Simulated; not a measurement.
## Property card for MoN2

MoN₂:
```cif
data_MoN2
_chemical_formula_sum 'Mo1 N2'
_space_group_name_H-M_alt 'P 1'
_space_group_IT_number 1
_cell_length_a 4.76957
_cell_length_b 4.76957
_cell_length_c 4.76957
_cell_angle_alpha 36.441
_cell_angle_beta 36.441
_cell_angle_gamma 36.441
loop_
_space_group_symop_operation_xyz
  'x, y, z'
loop_
_atom_site_label
_atom_site_type_symbol
_atom_site_fract_x
_atom_site_fract_y
_atom_site_fract_z
_atom_site_occupancy
Mo1 Mo 0.99979 0.99979 0.99979 1
N1 N 0.41483 0.41483 0.41483 1
N2 N 0.25141 0.25141 0.25141 1
```
The run is spin-polarised; directions of the spins, atom by atom: 0 ↑ ↑.

Space group R3m (No. 160); conventional cell a = b = 2.9827 Å, c = 13.3435 Å, α = β = 90.00°, γ = 120.00°.

Method: PBE+D3(BJ) in a plane-wave PAW code. Geometry: relaxed at this level of theory. Other levels are named where they apply.

Cell and energy:

```json
{
  "volume_per_atom": "11.42 Å³",
  "density": "6.01 g/cm³",
  "Formation energy from the elements (no fitted shifts)": "46 kJ/mol-atom"
}
```

Electronic structure:

```json
{
  "electronic_character": "metallic (no gap)",
  "Density of states at the Fermi level": "0.60 states/eV per atom (mean over ±0.08 eV)"
}
```

Magnetism:

```json
{
  "magnetic_order": "ferromagnetic",
  "net_moment": "0.31 μB per atom"
}
```

The start of the workflow was typed in or built on a structure type; neither database checked (COD, Materials Project) lists it. Its standing as an ambient phase is unchecked. The cell was relaxed with PBE+D3(BJ) under the symmetry of its start; its stability against distortions is not shown here. The final state is ferromagnetic, the only order run, not a proven ground state. The cell computed holds one magnetic atom, so no antiferromagnetic order was within reach. Its formation energy is positive at this level, so the cell may be metastable or incomplete. No Hubbard U is applied. The references are the lowest solids computed at this level, not always the standard phases (solids in place of the gases). Spin–orbit coupling is left out wherever it is not named.

Potentials: the earlier of the program's two PAW sets.
